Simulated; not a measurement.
Mg (dhcp (α-La type)), relaxed with LDA (plane waves, PAW): a = 3.1466 Å, b = 3.1466 Å, c = 10.1129 Å, α = 90.00°, β = 90.00°, γ = 120.00°.

Task: The same phase is relaxed and computed with PBE+D3(BJ) in the same code. What is the cell now?

Result: a = 3.1505 Å, b = 3.1505 Å, c = 10.1337 Å, α = 90.00°, β = 90.00°, γ = 120.00°.

Not the usual ambient phase: Mg, dhcp (α-La type). All cells were relaxed under the symmetry of their starts (and spin orders); stability against distortions was not tested throughout.

Potentials: the later of the program's two PAW sets.

The program is a plane-wave DFT code.
